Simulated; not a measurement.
Values for one crystal, relaxed and computed with DFT-PBEsol with PAW potentials; other levels are named.

Volume per atom: 20.16 Å³
Electronic character: metallic (no gap)
Pressure derivative B′: 5.6
Density of states at the Fermi level: 0.53 states/eV per atom (mean over ±0.08 eV)
Bulk modulus (Birch–Murnaghan fit): 140 GPa
Formation energy from the elements (no fitted shifts): -0.15 eV/atom

**Question.** Which of these materials gives this?
(A) TiTe2, P4_2/mnm (Ti on 2a, Te on 4f)
(B) TePt, Cmcm (Te on 4c, Pt on 4c)
(C) GePt, CsCl type
(D) TeMo, CsCl type

**Answer.** B, TePt, Cmcm (Te on 4c, Pt on 4c)

The start of the workflow was typed in or built on a structure type; neither database checked (COD, Materials Project) lists it. COD files the formula under space group No. 166, 194. Its standing as an ambient phase is unchecked. Symmetry was held in the PBEsol relaxation; its stability against distortions is not shown here. The run is not spin-polarised. The references are the lowest solids computed at this level, not always the standard phases. Spin–orbit coupling is left out wherever it is not named.

Potentials: the earlier of the program's two PAW sets. The files were generated under PBE; for other functionals the program regenerates the frozen cores, and for LDA and PBEsol the local potential too.
